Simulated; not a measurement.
# Formation energy of PaRhGe (BaPtSb-type structure)

Method: PBEsol, scalar-relativistic; collinear spin; PAW, 420 eV, 8×8×10 k-mesh, Gaussian smearing of 0.05 eV; PAW files: the program's generated set soft_2.

This is a trial structure made by placing the elements on a prototype's sites, so it needn't be the stable form.

It takes space group P-6m2 (No. 187, hexagonal). Conventional cell: a = 4.354 Å, b = 4.354 Å, c = 3.369 Å, α = 90.00°, β = 90.00°, γ = 120.00°. Around Pa (site symmetry -6m2) lie 6 Rh at 3.03 Å and 6 Ge at 3.03 Å and 2 Pa at 3.37 Å. Rh (site symmetry -6m2) has 3 Ge at 2.51 Å as nearest neighbours. Ge (site symmetry -6m2) has 3 Rh at 2.51 Å as nearest neighbours. (Shells end 15 % past the nearest neighbour.)

The elements were computed in their standard states with the same datasets, cutoff and functional (metals past bismuth relaxed, though not below 94.5 % of their measured volumes, the rest of the way estimated from pressure and bulk modulus). Absolute energies hang on the potentials; compare differences alone.

Energy of the relaxed cell (3 atoms, smearing extrapolated to zero): -24061.628 eV. Elements, in eV/atom: Pa -13466.883, Rh -6338.746, Ge -4253.497.

Question: What is the formation energy?

Answer: [-24061.628 − (1 × -13466.883 + 1 × -6338.746 + 1 × -4253.497)] / 3 = -0.83 eV/atom, or -80 kJ per mole of atoms.

The value is for 0 K, without zero-point energy. A negative value shows stability against the elements alone, not against other compounds or structures.

No spin–orbit coupling, a notable omission for heavy elements. The starting moments died out; a magnetic state reached from other starts isn't excluded.

Time and hardware: a run of the calculation behind this (3 atoms in its input, 2 SCF iterations) took 41 s of wall time on 4 threads of Arm Neoverse V1. Launch command: `dft run input.yaml --threads 4 --pin off --max-ram 4096MiB --backend cpu --events-out ev --progress --plain --runs-dir out`. The host was shared, so the time is rough. The program was a development build.
